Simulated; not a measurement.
Li2ZrN2 and its competing phases

Level of theory: DFT PBE, scalar-relativistic, plane waves, PAW. All cells share a 420 eV cutoff and Γ-centred k meshes spaced at most about 0.3 Å⁻¹ (about 0.25 or finer for metals, 2π included). No spin polarisation.

Energies over the elements count from the elements' standard structures at the same level (N₂ as a molecule), with no fitted energy shifts.

These are static total energies at zero pressure.

The competitors are the elements and 7 reference phases of this chemical system (from databases or known types: Li2ZrN2, Li3N, LiZr2N3, Zr2N, Zr3N2, Zr3N4, ZrN), relaxed at the same level; other known phases may be missing.

The candidate was reached from: SmMn2Si2 type (I4/mmm).

```yaml
crystal:
  lattice:
    - [-1.49979, 1.49979, 5.11967]
    - [1.49979, -1.49979, 5.11967]
    - [1.49979, 1.49979, -5.11967]
  atoms:
    - { symbol: Li, position: [0.75000, 0.25000, 0.50000] }
    - { symbol: Li, position: [0.25000, 0.75000, 0.50000] }
    - { symbol: Zr, position: [0.00000, 0.00000, 0.00000] }
    - { symbol: N, position: [0.62076, 0.62076, 0.00000] }
    - { symbol: N, position: [0.37924, 0.37924, 0.00000] }
```

Task: Where does it stand against these competitors?

Result: Not the lowest form: another structure of the same formula lies lower. Its formation energy is -0.587 eV/atom. The lowest competing phase at this composition is this:

| phase | space group | source | share of atoms | ΔE_f (eV/atom) |
| --- | --- | --- | --- | --- |
| Li2ZrN2 | P-3m1 (No. 164) | Materials Project | 1.0000 | -1.135 |

The candidate lies 0.55 eV/atom above this phase. The candidate matches no cell in the subsets of the Crystallography Open Database and the Materials Project at hand. The margin is far too high for a likely synthesis.
